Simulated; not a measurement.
## Ti$_{2}$O$_{3}$: relaxation

The command:

```bash
dft run input.yaml --threads 2 --pin off --max-ram 4096MiB --backend cpu --events-out ev --progress --plain --runs-dir out
```

The input file (plane waves):

```yaml
crystal:
  lattice:
    - [5.34616491, 0.00945882, -0.02662758]
    - [2.93294046, 4.52184134, -0.0356162]
    - [2.90697452, 1.5827605, 4.25589848]
  atoms:
    - { symbol: Ti, position: [0.10995062, 0.08867482, 0.09069249], spin: 1.0 }
    - { symbol: Ti, position: [0.41013867, 0.38085997, 0.4217379], spin: 1.0 }
    - { symbol: Ti, position: [0.92426547, 0.90527141, 0.88707148], spin: 1.0 }
    - { symbol: Ti, position: [0.59776859, 0.61616847, 0.59740485], spin: 1.0 }
    - { symbol: O, position: [0.70660045, 0.78720282, 0.25710062] }
    - { symbol: O, position: [0.26931848, 0.69369884, 0.77073401] }
    - { symbol: O, position: [0.8199038, 0.24058911, 0.6976727] }
    - { symbol: O, position: [0.28572453, 0.24229453, 0.7208054] }
    - { symbol: O, position: [0.74848381, 0.2926576, 0.22550896] }
    - { symbol: O, position: [0.19471425, 0.78407082, 0.26087048] }
kpoints:
  mp_grid: { grid: [4, 4, 4], shift: [0.0, 0.0, 0.5] }
magnetization:
  spin_polarized: true
scf:
  occupations: { method: fermi_dirac, width: 0.0739 }
  lower_state_search: "off"
hamiltonian:
  pseudopotentials: { kind: paw }
  xc: r2scan
basis:
  ecutwfc: 500
  fft_grid_basis: typed
relax:
  max_steps: 80
output:
  forces: true
  stress: true
  eigenvalues: true
  bader: false
  populations: true
  elf: true
  write_potential: true
  volumetric_format: npy
  dos:
    e_range: [-12, 8]
    de: 0.05
    projected: { site_lists: { O: [O], Ti: [Ti] } }
  write_density: true
checkpoint:
  read: saved_state
```

Origin of the cell: a strained cell with displaced atoms, so it need not be a known compound.

The saved state is a converged single point of the same cell.

Excerpt of the output:

```
Warning: output.stress: scf.convergence.dr2_threshold = 1e-7 eV (the SCF's general default) is looser than the 1e-9 eV advised for a printed stress (1e-10 eV for each atom of the cell: 10). W […]
Pseudopotentials: kind: paw
Pseudopotential: Ti, paw, valence charge 12, recommended cutoff 500 eV (meta_gga), Ti.paw
Pseudopotential: O, paw, valence charge 6, recommended cutoff 500 eV (meta_gga), O.paw
Functional definition: r2SCAN
  exchange = r2scan_x(k0 = k0, k1 = k1, a1 = a1)
  correlation = r2scan_c
Crystal: 10 atoms, lattice volume = 103.293 Å³
Basis set: ecut = 500 eV, 2633 PW (Γ), exchange–correlation on 160×160×160 points (64 copies of the dense FFT grid, shifted against one another)
Bands: 54, of which v1, the nominal top of the filled ones, is band 42 counted from 1 (41 counted from 0)
Symmetry: 1 space group operations
[… 11 lines left out …]
Starting moments: Σ|m| = 4 μB on 4 of 10 sites; this step starts from the density that it was given
Functional: x = r2scan, c = r2scan; τ floored in thin density (d = 2e-4 eV/Å³)
SCF iter   1: F=-13404.317411 eV  HF=-13404.114282 eV  Δρ=4.20e-3  dr2=4.39e-3  dr2_τ=5.46e-3  dr2_m=6.41e-4  M=-0.035 μB ∫|m|=0.227 μB
SCF iter   2: F=-13404.325221 eV  HF=-13404.285275 eV  Δρ=3.04e-3  dr2=2.29e-3  dr2_τ=1.53e-3  dr2_m=3.27e-4  M=-0.038 μB ∫|m|=0.233 μB  κ⁻¹=1.0e0(r=1)
SCF iter   3: F=-13404.326653 eV  HF=-13404.319895 eV  Δρ=1.03e-3  dr2=2.47e-4  dr2_τ=1.72e-4  dr2_m=1.65e-4  M=-0.038 μB ∫|m|=0.235 μB  κ⁻¹=1.1e-1(r=2)
SCF iter   4: F=-13404.326941 eV  HF=-13404.325451 eV  Δρ=3.16e-4  dr2=2.02e-5  dr2_τ=1.73e-5  dr2_m=8.40e-5  M=-0.038 μB ∫|m|=0.234 μB  κ⁻¹=2.0e-3(r=3)
SCF iter   5: F=-13404.327002 eV  HF=-13404.326241 eV  Δρ=2.18e-4  dr2=6.92e-6  dr2_τ=8.46e-6  dr2_m=4.29e-5  M=-0.039 μB ∫|m|=0.234 μB  κ⁻¹=4.8e-4(r=4)
SCF iter   6: F=-13404.327033 eV  HF=-13404.326637 eV  Δρ=1.57e-4  dr2=4.32e-6  dr2_τ=4.24e-6  dr2_m=2.20e-5  M=-0.039 μB ∫|m|=0.234 μB  κ⁻¹=1.6e-4(r=5)
[… 6 lines left out …]
SCF iter  13: F=-13404.327072 eV  HF=-13404.327072 eV  Δρ=2.78e-6  dr2=2.84e-8  dr2_τ=2.71e-10  dr2_m=2.72e-9  M=-0.040 μB ∫|m|=0.238 μB  κ⁻¹=6.3e-5(r=6)
SCF iter  14: F=-13404.327072 eV  HF=-13404.327072 eV  Δρ=2.53e-6  dr2=1.24e-8  dr2_τ=4.11e-10  dr2_m=1.83e-9  M=-0.040 μB ∫|m|=0.239 μB  κ⁻¹=3.8e-5(r=7)
SCF iter  15: F=-13404.327072 eV  HF=-13404.327072 eV  Δρ=2.13e-6  dr2=7.04e-9  dr2_τ=3.05e-10  dr2_m=1.19e-9  M=-0.040 μB ∫|m|=0.240 μB  κ⁻¹=2.5e-5(r=8)
SCF iter  16: F=-13404.327072 eV  HF=-13404.327072 eV  Δρ=1.12e-6  dr2=1.64e-9  dr2_τ=6.52e-11  dr2_m=4.11e-10  M=-0.040 μB ∫|m|=0.241 μB  κ⁻¹=5.1e-4(r=8)
SCF iter  17: F=-13404.327072 eV  HF=-13404.327072 eV  Δρ=5.82e-7  dr2=4.84e-10  dr2_τ=1.72e-11  dr2_m=1.37e-10  M=-0.040 μB ∫|m|=0.242 μB  κ⁻¹=1.7e-3(r=8)
SCF iter  18: F=-13404.327072 eV  HF=-13404.327072 eV  Δρ=4.11e-7  dr2=2.57e-10  dr2_τ=8.29e-12  dr2_m=8.29e-11  M=-0.040 μB ∫|m|=0.242 μB
relax step   1: F+E_penalty+E_count = -13404.327072 eV  Δ(F+E_penalty+E_count) = +0.000e0 eV  max|allowed force component| = 2.925e1 eV/Å  Δτ_max = 0.0000 Å  (18 SCF iters, accepted)
relax step   2: F+E_penalty+E_count = -13418.301461 eV  Δ(F+E_penalty+E_count) = -1.397e1 eV  max|allowed force component| = 1.261e1 eV/Å  Δτ_max = 0.1948 Å  (20 SCF iters, dr2 threshold 1.00e-4 eV, accepted)
relax step   3: F+E_penalty+E_count = -13428.001502 eV  Δ(F+E_penalty+E_count) = -9.700e0 eV  max|allowed force component| = 8.649e0 eV/Å  Δτ_max = 0.1953 Å  (10 SCF iters, dr2 threshold 1.00e-4 eV, accepted)
relax step   4: F+E_penalty+E_count = -13434.891615 eV  Δ(F+E_penalty+E_count) = -6.890e0 eV  max|allowed force component| = 5.376e0 eV/Å  Δτ_max = 0.1951 Å  (9 SCF iters, dr2 threshold 1.00e-4 eV, accepted)
relax step   5: F+E_penalty+E_count = -13439.802181 eV  Δ(F+E_penalty+E_count) = -4.911e0 eV  max|allowed force component| = 3.056e0 eV/Å  Δτ_max = 0.2000 Å  (9 SCF iters, dr2 threshold 1.00e-4 eV, accepted)
relax step   6: F+E_penalty+E_count = -13442.942512 eV  Δ(F+E_penalty+E_count) = -3.140e0 eV  max|allowed force component| = 2.392e0 eV/Å  Δτ_max = 0.1966 Å  (12 SCF iters, dr2 threshold 1.00e-4 eV, accepted)
relax step   7: F+E_penalty+E_count = -13444.539466 eV  Δ(F+E_penalty+E_count) = -1.597e0 eV  max|allowed force component| = 1.433e0 eV/Å  Δτ_max = 0.1931 Å  (11 SCF iters, dr2 threshold 1.00e-4 eV, accepted)
relax step   8: F+E_penalty+E_count = -13444.993495 eV  Δ(F+E_penalty+E_count) = -4.540e-1 eV  max|allowed force component| = 6.190e-1 eV/Å  Δτ_max = 0.1381 Å  (15 SCF iters, dr2 threshold 1.00e-4 eV, accepted)
relax step   9: F+E_penalty+E_count = -13445.041171 eV  Δ(F+E_penalty+E_count) = -4.768e-2 eV  max|allowed force component| = 1.836e-1 eV/Å  Δτ_max = 0.0683 Å  (9 SCF iters, dr2 threshold 7.15e-5 eV, accepted)
relax step  10: F+E_penalty+E_count = -13445.045640 eV  Δ(F+E_penalty+E_count) = -4.469e-3 eV  max|allowed force component| = 4.511e-2 eV/Å  Δτ_max = 0.0131 Å  (11 SCF iters, dr2 threshold 2.97e-6 eV, accepted)
relax step  11: F+E_penalty+E_count = -13445.045859 eV  Δ(F+E_penalty+E_count) = -2.190e-4 eV  max|allowed force component| = 1.626e-3 eV/Å  Δτ_max = 0.0034 Å  (16 SCF iters, dr2 threshold 1.27e-7 eV, accepted)
relax step  12: F+E_penalty+E_count = -13445.045859 eV  Δ(F+E_penalty+E_count) = -2.183e-11 eV  max|allowed force component| = 1.626e-3 eV/Å  Δτ_max = 0.0000 Å  (2 SCF iters, accepted)
the starting moments were not kept: the SCF closed with an absolute magnetisation of 1.0e-4 μB, where they sum to 4 μB in size (4 sites). That is at most 0.1 of that sum. Measured as dr2_m me […]
SCF 13 converged in 2 iterations: F = -13445.045859 eV  dr2 = 9.09e-12
SCF converged after 2 iterations
Stability not checked: this state was not tested for a lower state beside it, because the mixer in use, unlike msr1, does not test its closes by its own steps (another_mixer; see scf.mixing.algorithm and scf.lower_state_search)
Magnetization: -0.0000 μB (42.0000 up, 42.0000 down)
Absolute magnetization: 0.0001 μB (∫|ρ↑−ρ↓|, with the PAW one-centre terms)
Spin contamination: 0.0000 ħ² per cell (⟨S²⟩ above its minimum at these occupations)
Per-site moments (μB) at R_I (Å): [(1.386e-5, 0.826763), (-1.432e-5, 0.830424), (2.416e-5, 0.826741), (-2.390e-5, 0.830400), (-4.846e-9, 0.834338), (-3.487e-8, 0.826741), (-1.948e-8, 0.830400 […]
Free energy (F): -13445.045859 eV
Harris-Foulkes:  -13445.045859 eV  (|F-HF|=3.09e-11)
Internal energy: -13445.011104 eV  (E = F + TS)
E sigma→0 (E₀):  -13445.028481 eV
Entropy (-TS):   -0.034755 eV (-3.476 meV/atom)
Fermi energy:    13.624482 eV
--- Per-component energies (eV) ---
  E_band       = -700.019379
  E_kinetic    = 2159.285759
  E_local      = -5176.066610  (includes V_loc(G=0)·N_el)
  E_nonlocal   = 307.189935
  E_hartree    = 2022.082841
  E_xc         = -819.048225
  E_vxc        = -1174.371384  (∫ρ·V_xc dr)
  E_paw        = -5184.569546  (= ΣΔE_a)
  E_vpaw       = -937.278510  (= ΣTr[D̂ρ^β])
  E_aug_tail   = 0.006379  (compensation charges beyond the density's cutoff)
  E_vtau       = 77.049429  (kinetic-family band-sum trace: ∫τ·v_τ [+ j·A + Jᵃ·Aᵃ] dr)
  E_ewald      = -6752.686164
  E_core_change = -1.205474  (= ΣΔE_core)
  E_smearing   = -0.034755  (= −TS)
  Σ components = -13445.045859   (vs F -13445.045859, Δ=0.00e0)
--- Forces (eV/Å), atoms counted from 1 ---
  atom   1  Ti    -0.000497    -0.000165    -0.000779
  atom   2  Ti     0.000567     0.000742     0.000584
  atom   3  Ti    -0.000559     0.000227     0.000248
  atom   4  Ti    -0.000130     0.000477    -0.000438
  atom   5  O      0.000864    -0.000582     0.000770
  atom   6  O      0.000271    -0.000485     0.000094
  atom   7  O     -0.000623    -0.000240     0.000087
  atom   8  O     -0.000373     0.000054    -0.000273
  atom   9  O     -0.001150    -0.000535     0.001136
  atom  10  O      0.001625     0.000512    -0.001456
  max |Σ_I F_I| component: 2.65e-5 eV/Å
--- Stress (GPa, compression-positive) ---
        2.703252       0.694951       1.786458
        0.694950      -0.732742       1.299466
        1.786461       1.299469      -3.474997
  P = ⅓ Tr σ = -0.5015 GPa (-5.015 kbar)
--- Relaxed structure (12 steps of the walk, 12 accepted, 0 SCFs on fresh bases) ---
  F+E_penalty+E_count = -13445.045859 eV   max|allowed force component| = 1.626e-3 eV/Å
  atoms:
    - { symbol: Ti, position: [0.160817, 0.157245, 0.150463] }
    - { symbol: Ti, position: [0.352330, 0.347980, 0.336727] }
    - { symbol: Ti, position: [0.852562, 0.849049, 0.835463] }
    - { symbol: Ti, position: [0.661051, 0.658304, 0.649191] }
    - { symbol: O, position: [0.574334, 0.937401, 0.242324] }
    - { symbol: O, position: [0.257175, 0.565312, 0.930131] }
    - { symbol: O, position: [0.941702, 0.253365, 0.556568] }
    - { symbol: O, position: [0.439036, 0.068904, 0.743586] }
    - { symbol: O, position: [0.756206, 0.441010, 0.055771] }
    - { symbol: O, position: [0.071655, 0.752918, 0.429375] }
--- Löwdin populations: 10 sites ---
  site symbol       q [e]    m [muB]
     0     Ti     10.8069     0.0000
     1     Ti     10.8070    -0.0000
     2     Ti     10.8069     0.0000
     3     Ti     10.8070    -0.0000
     4      O      6.7492    -0.0000
     5      O      6.7458    -0.0000
     6      O      6.7464    -0.0000
     7      O      6.7492    -0.0000
     8      O      6.7458     0.0000
     9      O      6.7465    -0.0000
  spilling = 0.003443 (of n_electrons = 84.000000)
```

Before:

Space group P1 (No. 1); the run's cell has a = 5.346 Å, b = 5.390 Å, c = 5.392 Å, α = 57.69°, β = 57.60°, γ = 56.93°. Shortest distances: O–Ti 1.31 Å, O–O 2.46 Å, Ti–Ti 2.56 Å.

The relaxed structure.

Space group P-1 (No. 2); the run's cell has a = 5.346 Å, b = 5.390 Å, c = 5.392 Å, α = 57.69°, β = 57.60°, γ = 56.93°. Shortest distances: O–Ti 2.00 Å, Ti–Ti 2.54 Å, O–O 2.74 Å.

```
Free energy lowered by  : 4071.9 meV/atom
Final pressure          : -0.50 GPa
Relaxation steps listed : 12
```

Caveats: a starting moment was lost; no moments, though an odd count or open d shells may carry them; the SCF threshold is looser than advised for a stress; the given cell is far from equilibrium, with atoms too close or a volume far off; the k mesh is coarse if the cell is a metal.

The run took 24 min on 2 threads of Arm Neoverse V1, on a shared host, peak memory 0.93 GiB, from a saved density.
